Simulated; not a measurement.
SiC (6H polytype, P6_3mc) under volume change, DFT-PBE with PAW potentials, shape and atoms relaxed at each volume.

```
V (Å³/atom)  E − E(relaxed) (meV/atom)  P (GPa)  gap on the k-mesh (eV)
-----------  -------------------------  -------  ----------------------
9.554                             66.0    24.17                    2.01
9.869                             27.8    14.90                    2.02
10.183                             6.6     6.90                    2.02
10.498                             0.0     0.00                    2.03
10.813                             6.0    -5.95                    2.04
11.128                            22.8   -11.07                    2.04
11.443                            49.1   -15.48                    2.05
```

Question: What does a third-order Birch–Murnaghan fit give for V₀, B₀ and B′?

Answer: V₀ = 10.50 Å³/atom, B₀ = 213 GPa, B′ = 3.9.

Question: How does the gap respond to pressure near equilibrium?

Answer: dE_g/d ln V ≈ 0.2 eV, so dE_g/dP = −(dE_g/d ln V)/B₀ ≈ -1.0 meV/GPa (for the gap sampled on this mesh).

The first step of the workflow began from a Materials Project structure with the ABCACB stacking of the well-known 6H polytype. The cell was relaxed with PBE under the symmetry of its start; its stability against distortions is not shown here.

Potentials: the earlier of the program's two PAW sets.
